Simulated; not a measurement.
Data:

BiRh:
```cif
data_Bi2Rh2
_chemical_formula_sum 'Bi2 Rh2'
_space_group_name_H-M_alt 'P 1'
_space_group_IT_number 1
_cell_length_a 4.13043
_cell_length_b 4.13043
_cell_length_c 5.69017
_cell_angle_alpha 90.000
_cell_angle_beta 90.000
_cell_angle_gamma 120.000
loop_
_space_group_symop_operation_xyz
  'x, y, z'
loop_
_atom_site_label
_atom_site_type_symbol
_atom_site_fract_x
_atom_site_fract_y
_atom_site_fract_z
_atom_site_occupancy
Bi1 Bi 0.33333 0.66667 0.25000 1
Bi2 Bi 0.66667 0.33333 0.75000 1
Rh1 Rh 0.00000 0.00000 0.50000 1
Rh2 Rh 0.00000 0.00000 0.00000 1
```

This is the r²SCAN-relaxed structure.

**Question.** All from plane-wave PAW r²SCAN, unless another level is named. Give the formation energy from the elements (no fitted shifts).

**Answer.** -0.19 eV/atom.

**Question.** Next, the density of states at the Fermi level?

**Answer.** 0.60 states/eV per atom (mean over ±0.08 eV).

Space group P6_3/mmc (NiAs type). The workflow started from a Materials Project entry (that database holds measured and hypothetical structures alike); the Crystallography Open Database files this formula in space group No. 194, but the cells were not matched. Whether it is the stable phase at ambient conditions was not checked. Symmetry was held in the r²SCAN relaxation; its stability against distortions is not shown here. No spin polarisation was allowed. The references are the lowest solids computed at this level, not always the standard phases. Spin–orbit coupling is left out wherever it is not named.

Potentials: the later of the program's two PAW sets.
